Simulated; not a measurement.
Al₂HgSe₄:
```xyz
7
Lattice="-2.8648 2.8648 5.3875 2.8648 -2.8648 5.3875 2.8648 2.8648 -5.3875" Properties=species:S:1:pos:R:3 pbc="T T T"
Al     2.8648     0.0000     2.6937
Al     0.0000     0.0000     5.3875
Hg     0.0000     0.0000     0.0000
Se     4.1413     1.4941    -1.5097
Se     1.4941     1.5884     1.5097
Se    -1.2764     1.3707     3.8777
Se     1.3707     1.2764     6.8972
```

Relaxed with PBEsol. Special points in fractions of this cell's reciprocal vectors: Γ (0.000, 0.000, 0.000); X (0.000, 0.000, 0.500); P (0.250, 0.250, 0.250); N (0.000, 0.500, 0.000); M (0.500, 0.500, -0.500); S (0.321, 0.679, -0.321); S0 (-0.321, 0.321, 0.321); R (-0.141, 0.141, 0.500); G (0.500, 0.500, -0.141).

Question: List the band energies nearest the valence-band maximum at these points for PBEsol in a plane-wave PAW code.

Answer: In eV from the valence-band maximum; about four levels below and three above (degenerate sets whole), none deeper than 8.9 eV; points with the same levels are listed once.

| k | below | above |
|---|---|---|
| Γ | -1.55 -1.55 -0.22 0.00 0.00 | 1.47 3.07 3.35 |
| X | -0.64 -0.57 -0.29 -0.23 | 1.96 3.34 4.16 |
| P | -0.68 -0.59 -0.53 -0.43 | 2.31 3.60 3.91 |
| N | -1.32 -0.97 -0.76 -0.25 | 3.44 4.14 4.25 |
| M | -1.13 -1.13 -0.65 -0.65 | 2.25 2.97 2.97 |
| S | -1.37 -1.24 -0.45 -0.23 | 3.17 3.44 3.93 |
| R | -0.72 -0.65 -0.57 -0.26 | 2.35 3.58 4.30 |

Space group I-4. The first step of the workflow began from a Materials Project structure, measured or hypothetical; the Crystallography Open Database files this formula in space group No. 82, but the cells were not matched. Whether it is the stable phase at ambient conditions was not checked. The cell was relaxed with PBEsol under the symmetry of its start; its stability against distortions is not shown here. Scalar-relativistic: spin–orbit coupling is off unless named, which matters more the heavier the elements.

Potentials: the later of the program's two PAW sets.
